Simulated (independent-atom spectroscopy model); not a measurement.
## Angle-resolved photoemission from 1.9 nm Nb₂O₅ on SrTiO₃

Calculated: angle-resolved photoelectron peak ratio of a uniform film on a substrate, with effective attenuation lengths from TPP-2M inelastic mean free paths (nominal band gaps) corrected for elastic scattering by the single-scattering albedo, Dirac-Hartree-Slater cross sections, magic-angle geometry in the dipole approximation. Angles are from the surface normal. Film Nb₂O₅ (4.43 g/cm³) on SrTiO₃ (5.12 g/cm³), photon energy 1486.7 eV, peaks Nb 3p3/2 (film) and Ti 2p3/2 (substrate).

Attenuation lengths: 1.93 nm for the film peak in the film, 1.80 nm for the substrate peak in the film and 1.69 nm in the substrate.

The ratio is R = R∞·[1 − exp(−d/(L_f cos θ))]/exp(−d/(L_s cos θ)), with L_f and L_s the first two lengths and R∞ = 1.492 the ratio of the bulk signals, which holds the third.

```tsv
emission angle (°)	film/substrate ratio
0	2.69
10	2.76
20	2.98
30	3.43
40	4.29
45	5.00
50	6.06
55	7.73
```
